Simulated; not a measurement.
## HN2F6: relaxation

The command:

```bash
dft run input.yaml --threads 2 --pin off --max-ram 3584MiB --backend cpu --events-out ev --progress --plain --runs-dir out
```

input.yaml:

```yaml
crystal:
  lattice:
    - [2.94553, 5.101805, 0.0]
    - [-2.94553, 5.101805, 0.0]
    - [0.0, 0.0, 4.583568]
  atoms:
    - { symbol: H, position: [0.0, 0.0, 0.0] }
    - { symbol: "N", position: [0.6667, 0.6666, 0.703] }
    - { symbol: "N", position: [0.3333, 0.3334, 0.297] }
    - { symbol: F, position: [0.3126, 0.8437, 0.2324] }
    - { symbol: F, position: [0.8437, 0.3126, 0.2324] }
    - { symbol: F, position: [0.8437, 0.8437, 0.2324] }
    - { symbol: F, position: [0.1563, 0.1563, 0.7676] }
    - { symbol: F, position: [0.1563, 0.6874, 0.7676] }
    - { symbol: F, position: [0.6874, 0.1563, 0.7676] }
  symmetry: { tolerance: 0.0003 }
kpoints:
  mp_grid: { grid: [5, 5, 6], shift: [0, 0, 0] }
magnetization:
  spin_polarized: false
scf:
  occupations: { method: gaussian, width: 0.0919 }
  lower_state_search: "off"
hamiltonian:
  pseudopotentials: { kind: paw }
  xc: pbe
basis:
  ecutwfc: 420
  fft_grid_basis: typed
relax:
  max_steps: 40
output:
  forces: true
  stress: true
  eigenvalues: true
  bader: true
  populations: true
  elf: true
  write_potential: true
  volumetric_format: npy
  dos:
    e_range: [-12, 8]
    de: 0.05
    projected: { site_lists: { F: [F], H: [H], "N": ["N"] } }
  write_density: true
checkpoint:
  read: saved_state
```

Origin of the cell: a known structure type with other elements, at an estimated volume, so it need not be a known compound.

The saved state is a converged single point of the same cell.

Steps:

```csv
step,ΔF (meV/atom),max force component (eV/Å),SCF iterations,step was
1,0.0,0.305,6,accepted
2,-33.0,0.901,7,accepted
3,-94.0,1.892,6,accepted
4,-211.8,3.059,7,accepted
5,-406.2,4.361,8,accepted
6,-698.3,5.487,8,accepted
7,-1128.8,5.820,10,accepted
8,-1584.7,3.651,10,accepted
9,-1912.1,3.063,10,accepted
10,-1964.1,0.895,10,accepted
11,-1975.8,0.253,9,accepted
12,-1976.0,0.072,9,accepted
13,-1976.1,0.004,9,accepted
14,-1976.1,0.004,2,accepted
```

Step 1, with forces in eV/Å:

```xyz
9
Lattice="2.946 5.102 0.000 -2.946 5.102 0.000 0.000 0.000 4.584" Properties=species:S:1:pos:R:3:forces:R:3 pbc="T T T" step=1
H     0.000    0.000    0.000    0.000    0.000    0.000
N     0.000    6.802    3.222    0.000    0.000   -0.305
N     0.000    3.401    1.361    0.000    0.000    0.305
F    -1.564    5.899    1.065    0.013    0.008   -0.222
F     1.564    5.899    1.065   -0.013    0.008   -0.222
F     0.000    8.609    1.065    0.000   -0.015   -0.222
F     0.000    1.595    3.518    0.000    0.015    0.222
F    -1.564    4.304    3.518    0.013   -0.008    0.222
F     1.564    4.304    3.518   -0.013   -0.008    0.222
```

Step 2, with forces in eV/Å:

```xyz
9
Lattice="2.946 5.102 0.000 -2.946 5.102 0.000 0.000 0.000 4.584" Properties=species:S:1:pos:R:3:forces:R:3 pbc="T T T" step=2
H     0.000    0.000    0.000    0.000    0.000    0.000
N     0.000    6.802    3.028    0.000    0.000   -0.901
N     0.000    3.401    1.556    0.000    0.000    0.901
F    -1.538    5.915    0.965    0.051    0.030    0.013
F     1.538    5.915    0.965   -0.051    0.030    0.013
F     0.000    8.578    0.965    0.000   -0.059    0.013
F     0.000    1.625    3.619    0.000    0.059   -0.013
F    -1.538    4.289    3.619    0.051   -0.030   -0.013
F     1.538    4.289    3.619   -0.051   -0.030   -0.013
```

Step 3, with forces in eV/Å:

```xyz
9
Lattice="2.946 5.102 0.000 -2.946 5.102 0.000 0.000 0.000 4.584" Properties=species:S:1:pos:R:3:forces:R:3 pbc="T T T" step=3
H     0.000    0.000    0.000    0.000    0.000    0.000
N     0.000    6.802    2.831    0.000    0.000   -1.892
N     0.000    3.401    1.753    0.000    0.000    1.892
F    -1.531    5.918    0.956    0.225    0.130    0.277
F     1.531    5.918    0.956   -0.225    0.130    0.277
F     0.000    8.571    0.956    0.000   -0.260    0.277
F     0.000    1.633    3.628    0.000    0.260   -0.277
F    -1.531    4.285    3.628    0.225   -0.130   -0.277
F     1.531    4.285    3.628   -0.225   -0.130   -0.277
```

Step 4, with forces in eV/Å:

```xyz
9
Lattice="2.946 5.102 0.000 -2.946 5.102 0.000 0.000 0.000 4.584" Properties=species:S:1:pos:R:3:forces:R:3 pbc="T T T" step=4
H     0.000    0.000    0.000    0.000    0.000    0.000
N     0.000    6.802    2.634    0.000    0.000   -3.059
N     0.000    3.401    1.950    0.000    0.000    3.059
F    -1.517    5.927    0.972    0.541    0.312    0.626
F     1.517    5.927    0.972   -0.541    0.312    0.626
F     0.000    8.554    0.972    0.000   -0.625    0.626
F     0.000    1.650    3.612    0.000    0.625   -0.626
F    -1.517    4.277    3.612    0.541   -0.312   -0.626
F     1.517    4.277    3.612   -0.541   -0.312   -0.626
```

Step 5, with forces in eV/Å:

```xyz
9
Lattice="2.946 5.102 0.000 -2.946 5.102 0.000 0.000 0.000 4.584" Properties=species:S:1:pos:R:3:forces:R:3 pbc="T T T" step=5
H     0.000    0.000    0.000    0.000    0.000    0.000
N     0.000    6.802    2.439    0.000    0.000   -4.361
N     0.000    3.401    2.145    0.000    0.000    4.361
F    -1.491    5.941    0.999    1.035    0.597    1.074
F     1.491    5.941    0.999   -1.035    0.597    1.074
F     0.000    8.524    0.999    0.000   -1.195    1.074
F     0.000    1.679    3.584    0.000    1.195   -1.074
F    -1.491    4.262    3.584    1.035   -0.597   -1.074
F     1.491    4.262    3.584   -1.035   -0.597   -1.074
```

Step 6, with forces in eV/Å:

```xyz
9
Lattice="2.946 5.102 0.000 -2.946 5.102 0.000 0.000 0.000 4.584" Properties=species:S:1:pos:R:3:forces:R:3 pbc="T T T" step=6
H     0.000    0.000    0.000    0.000    0.000    0.000
N     0.000    6.802    2.244    0.000    0.000   -5.487
N     0.000    3.401    2.340    0.000    0.000    5.487
F    -1.454    5.963    1.036    1.651    0.953    1.506
F     1.454    5.963    1.036   -1.651    0.953    1.506
F     0.000    8.481    1.036    0.000   -1.906    1.506
F     0.000    1.723    3.547    0.000    1.906   -1.506
F    -1.454    4.240    3.547    1.651   -0.953   -1.506
F     1.454    4.240    3.547   -1.651   -0.953   -1.506
```

Step 7, with forces in eV/Å:

```xyz
9
Lattice="2.946 5.102 0.000 -2.946 5.102 0.000 0.000 0.000 4.584" Properties=species:S:1:pos:R:3:forces:R:3 pbc="T T T" step=7
H     0.000    0.000    0.000    0.000    0.000    0.000
N     0.000    6.802    2.048    0.000    0.000   -5.820
N     0.000    3.401    2.536    0.000    0.000    5.820
F    -1.389    6.000    1.095    2.338    1.350    1.677
F     1.389    6.000    1.095   -2.338    1.350    1.677
F     0.000    8.407    1.095    0.000   -2.700    1.677
F     0.000    1.797    3.489    0.000    2.700   -1.677
F    -1.389    4.203    3.489    2.338   -1.350   -1.677
F     1.389    4.203    3.489   -2.338   -1.350   -1.677
```

Step 8, with forces in eV/Å:

```xyz
9
Lattice="2.946 5.102 0.000 -2.946 5.102 0.000 0.000 0.000 4.584" Properties=species:S:1:pos:R:3:forces:R:3 pbc="T T T" step=8
H     0.000    0.000    0.000    0.000    0.000    0.000
N     0.000    6.802    1.851    0.000    0.000   -3.651
N     0.000    3.401    2.733    0.000    0.000    3.651
F    -1.310    6.046    1.151    2.618    1.512    1.039
F     1.310    6.046    1.151   -2.618    1.512    1.039
F     0.000    8.315    1.151    0.000   -3.023    1.039
F     0.000    1.889    3.432    0.000    3.023   -1.039
F    -1.310    4.157    3.432    2.618   -1.512   -1.039
F     1.310    4.157    3.432   -2.618   -1.512   -1.039
```

Step 9, with forces in eV/Å:

```xyz
9
Lattice="2.946 5.102 0.000 -2.946 5.102 0.000 0.000 0.000 4.584" Properties=species:S:1:pos:R:3:forces:R:3 pbc="T T T" step=9
H     0.000    0.000    0.000    0.000    0.000    0.000
N     0.000    6.802    1.696    0.000    0.000    3.063
N     0.000    3.401    2.887    0.000    0.000   -3.063
F    -1.145    6.141    1.196    0.724    0.418   -1.048
F     1.145    6.141    1.196   -0.724    0.418   -1.048
F     0.000    8.125    1.196    0.000   -0.836   -1.048
F     0.000    2.079    3.388    0.000    0.836    1.048
F    -1.145    4.062    3.388    0.724   -0.418    1.048
F     1.145    4.062    3.388   -0.724   -0.418    1.048
```

Step 10, with forces in eV/Å:

```xyz
9
Lattice="2.946 5.102 0.000 -2.946 5.102 0.000 0.000 0.000 4.584" Properties=species:S:1:pos:R:3:forces:R:3 pbc="T T T" step=10
H     0.000    0.000    0.000    0.000    0.000    0.000
N     0.000    6.802    1.678    0.000    0.000   -0.247
N     0.000    3.401    2.905    0.000    0.000    0.247
F    -1.061    6.190    1.030   -0.775   -0.448    0.131
F     1.061    6.190    1.030    0.775   -0.448    0.131
F     0.000    8.027    1.030    0.000    0.895    0.131
F     0.000    2.177    3.554    0.000   -0.895   -0.131
F    -1.061    4.013    3.554   -0.775    0.448   -0.131
F     1.061    4.013    3.554    0.775    0.448   -0.131
```

Step 11, with forces in eV/Å:

```xyz
9
Lattice="2.946 5.102 0.000 -2.946 5.102 0.000 0.000 0.000 4.584" Properties=species:S:1:pos:R:3:forces:R:3 pbc="T T T" step=11
H     0.000    0.000    0.000    0.000    0.000    0.000
N     0.000    6.802    1.749    0.000    0.000   -0.253
N     0.000    3.401    2.834    0.000    0.000    0.253
F    -1.091    6.173    1.119    0.087    0.050    0.094
F     1.091    6.173    1.119   -0.087    0.050    0.094
F     0.000    8.062    1.119    0.000   -0.100    0.094
F     0.000    2.142    3.465    0.000    0.100   -0.094
F    -1.091    4.031    3.465    0.087   -0.050   -0.094
F     1.091    4.031    3.465   -0.087   -0.050   -0.094
```

Step 12, with forces in eV/Å:

```xyz
9
Lattice="2.946 5.102 0.000 -2.946 5.102 0.000 0.000 0.000 4.584" Properties=species:S:1:pos:R:3:forces:R:3 pbc="T T T" step=12
H     0.000    0.000    0.000    0.000    0.000    0.000
N     0.000    6.802    1.784    0.000    0.000    0.072
N     0.000    3.401    2.799    0.000    0.000   -0.072
F    -1.088    6.174    1.162   -0.016   -0.009   -0.032
F     1.088    6.174    1.162    0.016   -0.009   -0.032
F     0.000    8.059    1.162    0.000    0.018   -0.032
F     0.000    2.144    3.421    0.000   -0.018    0.032
F    -1.088    4.030    3.421   -0.016    0.009    0.032
F     1.088    4.030    3.421    0.016    0.009    0.032
```

Step 14, with forces in eV/Å:

```xyz
9
Lattice="2.946 5.102 0.000 -2.946 5.102 0.000 0.000 0.000 4.584" Properties=species:S:1:pos:R:3:forces:R:3 pbc="T T T" step=14
H     0.000    0.000    0.000    0.000    0.000    0.000
N     0.000    6.802    1.767    0.000    0.000    0.004
N     0.000    3.401    2.817    0.000    0.000   -0.004
F    -1.089    6.174    1.143   -0.001   -0.001   -0.001
F     1.089    6.174    1.143    0.001   -0.001   -0.001
F     0.000    8.060    1.143    0.000    0.001   -0.001
F     0.000    2.144    3.441    0.000   -0.001    0.001
F    -1.089    4.030    3.441   -0.001    0.001    0.001
F     1.089    4.030    3.441    0.001    0.001    0.001
```

```
Free energy lowered by                                                                 : 1976.1 meV/atom
Final pressure                                                                         : 0.95 GPa
Relaxation steps listed                                                                : 14
Formation energy (elements under the same functional, gases as molecules, uncorrected) : -0.060 eV/atom
```

Caveats: no moments, though an odd count or open d shells may carry them; the SCF threshold is looser than advised for a stress; the relaxation held the start's symmetry, so the end may be a saddle point.

It ran for 100 s on 2 threads of Arm Neoverse V1, with other jobs on the host, peak memory 0.43 GiB, from a saved density.
